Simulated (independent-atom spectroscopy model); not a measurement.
Ion backscattering of ZrBi₂

Material: ZrBi₂, density 10.321 g/cm³ (from a DFT-relaxed cell). Calculated for a thin film: kinematic factor at the mean atomic weight, Rutherford cross section in the laboratory frame with L'Ecuyer screening, area = atoms × cross section. Energy loss, isotope splitting and nuclear resonances are left out, resolution is ideal, and atoms about as light as the ion give no peak.

Conditions: 1.5 MeV ⁴He ions, scattering angle 120°.

```
energy (keV)  assignment  relative intensity  kinematic factor  cross section (b/sr)
        1315          Zr                11.8            0.8766                  6.48
        1416          Bi               100.0            0.9442                  27.5
```

Question: How do the shares of the listed intensity compare with the atomic fractions?

Answer: Bi: 89.5 % of the intensity, 66.7 % of the atoms; Zr: 10.5 % of the intensity, 33.3 % of the atoms. The Rutherford cross section grows roughly as Z².
